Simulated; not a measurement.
MgSe:
```
MgSe
1.0
    0.00000     2.72473     2.72473
    2.72473     0.00000     2.72473
    2.72473     2.72473     0.00000
Se Mg
1 1
Direct
  0.00000   0.00000   0.00000
  0.50000   0.50000   0.50000
```

x, y and z are the axes in which the lattice vectors are written.

Task: Give the high-frequency dielectric tensor and the Born effective charge tensors of the independent atoms from DFPT, PBEsol (plane waves, PAW).

Result: 
ε∞:
```
6.69  0.00  0.00
0.00  6.69  0.00
0.00  0.00  6.69
```
Z* of atom 1 (Se), rows: field, columns: displacement, in e:
```
-2.43   0.00   0.00
 0.00  -2.43   0.00
 0.00   0.00  -2.43
```
Z* of atom 2 (Mg), rows: field, columns: displacement, in e:
```
2.43  0.00  0.00
0.00  2.43  0.00
0.00  0.00  2.43
```

Space group Fm-3m (rock salt). The cell was relaxed with PBEsol under the symmetry of its start. Scalar-relativistic: spin–orbit coupling is off unless named, which matters more the heavier the elements.

Potentials: the later of the program's two PAW sets.
